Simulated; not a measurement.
## ZnS in Fm-3m

Space group Fm-3m (No. 225); a = 4.966 Å, b = 4.966 Å, c = 4.966 Å, α = 90.00°, β = 90.00°, γ = 90.00°

```
atom  site  symmetry       x       y       z
----  ----  --------  ------  ------  ------
Zn      4a      m-3m  0.0000  0.0000  0.0000
S       4b      m-3m  0.5000  0.5000  0.5000
```

### Question
Generate every atomic position in the conventional cell.

### Answer
8 atoms, in fractional coordinates:

```json
[
 {"atom": "Zn", "x": "0.0000", "y": "0.0000", "z": "0.0000"},
 {"atom": "Zn", "x": "0.0000", "y": "0.5000", "z": "0.5000"},
 {"atom": "Zn", "x": "0.5000", "y": "0.0000", "z": "0.5000"},
 {"atom": "Zn", "x": "0.5000", "y": "0.5000", "z": "0.0000"},
 {"atom": "S", "x": "0.0000", "y": "0.0000", "z": "0.5000"},
 {"atom": "S", "x": "0.0000", "y": "0.5000", "z": "0.0000"},
 {"atom": "S", "x": "0.5000", "y": "0.0000", "z": "0.0000"},
 {"atom": "S", "x": "0.5000", "y": "0.5000", "z": "0.5000"}
]
```

The structure was relaxed: LDA, not spin-polarised, no dispersion term. The cell is a decorated prototype, which may or may not be a known phase. Analysis: spglib and pymatgen, 0.01 Å.
